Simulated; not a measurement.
LaN (rock salt)

```
LaN
1.0
    0.00000     2.65522     2.65522
    2.65522     0.00000     2.65522
    2.65522     2.65522     0.00000
La N
1 1
Direct
  0.50000   0.50000   0.50000
  0.00000   0.00000   0.00000
```

The volume is varied about the relaxed value V₀ at fixed cell shape. Symmetry pins the atoms to their sites.

The numbers are results of PBE (plane waves to 420 eV, PAW, scalar-relativistic), not measurements. k mesh 15×15×15 (Γ-centred), Fermi-Dirac smearing 0.05 eV. E stands for the smeared free energy. Stress and pressure are positive under compression. At this level the bands of LaN touch or barely overlap. LaN is run without spin polarisation. LaN was relaxed with its symmetry unable to fall. The relaxation of LaN began in P3_121 and ended in Fm-3m (rock salt). The zero of ΔE is the relaxed starting cell. The last digit holds for this mesh only.

```csv
V (Å³/atom),ΔE (meV/atom)
17.597,28.3
17.821,17.8
18.046,9.8
18.271,4.3
18.495,1.1
18.720,0.0
18.945,1.0
19.169,3.9
19.394,8.7
19.618,withheld
19.843,23.3
```

Q: Fit a third-order Birch-Murnaghan form (E₀, V₀, B₀, B₀′ free) to the given rows and predict ΔE at V = 19.618.

A: Least squares on the 10 given rows: ΔE = E₀ + (9V₀B₀/16)·y²·[2 + (B₀′ − 4)y], y = (V₀/V)^(2/3) − 1, with V₀ = 18.722 Å³/atom, B₀ = 121.8 GPa (160.2 GPa = 1 eV/Å³; the term in eV is multiplied by 1000), B₀′ = 3.70, E₀ = 0.01 meV/atom; root-mean-square residual 0.02 meV/atom. At 19.618 the fit gives 15.2 meV/atom; the calculation gives 15.2 meV/atom, the same to the digits shown. For the pressure the fit gives -5.2 GPa against the computed -5.2 GPa.

(Under strain, the slope of the energy per volume gives the stress and its curvature an elastic modulus.)
